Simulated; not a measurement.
The relaxed structure here is a generated cell of AlNi3: the first start was made by placing the elements on the sites of a structure type, and the end was not matched to a known phase here, so it may be hypothetical. Known forms of AlNi3 include space group No. 221.

One stationary structure of AlNi$_{3}$. Calculation: PBE (plane waves to 420 eV, PAW, scalar-relativistic).

```
CELL_PARAMETERS angstrom
      3.18360     1.83805     2.65962
     -3.18360     1.83805     2.65962
      0.00000    -3.67610     2.65962
ATOMIC_POSITIONS crystal
  Al 0.00000 0.00000 0.00000
  Al 0.50000 0.50000 0.50000
  Ni 0.99475 0.50525 0.75000
  Ni 0.75000 0.99475 0.50525
  Ni 0.50525 0.75000 0.99475
  Ni 0.00525 0.49475 0.25000
  Ni 0.25000 0.00525 0.49475
  Ni 0.49475 0.25000 0.00525
```

Find the space group and the Wyckoff positions (tolerance 0.01 Å).

Space group R-3c, hexagonal axes (No. 167); a = 6.3672 Å, b = 6.3672 Å, c = 7.9789 Å, α = 90.00°, β = 90.00°, γ = 120.00°

```tsv
atom	site	symmetry	x	y	z
Al	6b	-3.	0.0000	0.0000	0.0000
Ni	18e	.2	0.2447	0.2447	0.2500
```

Give the shortest distances between elements (the closest pairs, up to four, under 3.6 Å).

Ni–Ni 2.27 Å; Al–Ni 2.53 Å.

```json
{
  "volume_per_atom": "11.67 Å³",
  "band_gap": "no gap (metallic)",
  "Density of states at the Fermi level": "about 1.1 states/eV/atom (0.05 eV Fermi–Dirac broadening, 10×10×10 k-mesh)",
  "magnetic_moment": "zero (the starting moments vanished)"
}
```

No spin polarisation in the result: the starting moments vanished. A magnetic state may lie lower.

The run could not lose the symmetry of its start: the end is stationary, and may be a saddle point rather than a minimum.
